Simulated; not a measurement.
**AcC, relaxed from a wurtzite start to space group P6_3/mmc (read at 0.02 Å)**

Computed with an electronic-structure code (plane waves, PAW, 600 eV cutoff): PBEsol, scalar-relativistic, no spin polarisation, 8×8×6 k-mesh, Gaussian smearing of 0.05 eV. The datasets are the program's generated set soft_2.

```
Ac C
1.0
     4.38438    0.00000    0.00000
    -2.19219    3.79698    0.00000
     0.00000    0.00000    5.97523
Ac C
2 2
Cartesian
  2.1922 1.2657 0.3747
  0.0000 2.5313 3.3623
  2.1922 1.2657 3.3610
  0.0000 2.5313 0.3734
```

The structure was built from a prototype; whether the compound forms in it isn't claimed.

The cell is relaxed to zero pressure at this level.

The cell has space group P6_3/mmc (read at 0.01 Å). In it the stress is 0.11, 0.11, -0.02, 0.00, 0.00, 0.00 GPa, so the shape isn't fully relaxed, and the largest force component 0.003 eV/Å. Each change below starts from this cell, without further relaxation. Stress is in GPa, positive in compression, in the order xx, yy, zz, yz, xz, xy; energies are counted from the cell above and are free energies with the smearing's entropy, which match forces and stress in a metal.

Question: One atom was moved along a Cartesian axis, and these forces appeared. Which atom, and about how far?
| atom | Fx (eV/Å) | Fy | Fz |
| --- | --- | --- | --- |
| Ac1 | 0.816 | -0.084 | -0.003 |
| Ac2 | 0.068 | 0.018 | -0.003 |
| C3 | -0.036 | -0.015 | 0.003 |
| C4 | -0.848 | 0.080 | 0.003 |

Answer: Atom 4 (C) is moved by 0.12 Å along x; the energy changes by 50.2 meV per cell.

Question: What stress follows from an engineering strain of 2 % in xx, atoms carried along?

Answer: -2.56, -1.04, -0.78, 0.00, 0.00, 0.00 GPa; the energy changes by 15.7 meV per cell.
| atom | Fx (eV/Å) | Fy | Fz |
| --- | --- | --- | --- |
| Ac1 | 0.000 | 0.139 | -0.003 |
| Ac2 | 0.000 | -0.139 | -0.003 |
| C3 | 0.000 | 0.085 | 0.003 |
| C4 | 0.000 | -0.085 | 0.003 |
The change of the stress over the strain gives a clamped-atom stiffness of about 134 GPa for this component, a secant value that lies under the elastic constant in tension and over it in compression, by several per cent for each per cent of strain.
In a harmonic crystal the energy would rise by V(½Cε² − σ₀ε), with σ₀ the stress of the unstrained cell, = 15.2 meV, which matches.

For elements this heavy, spin–orbit coupling would shift levels and gaps; it isn't included here.

Cost: 3 timed runs behind this (PBEsol single point; inputs of 4 atoms) took 15 to 34 s of wall time each, on 4 threads (processor not recorded). The program was a development build.
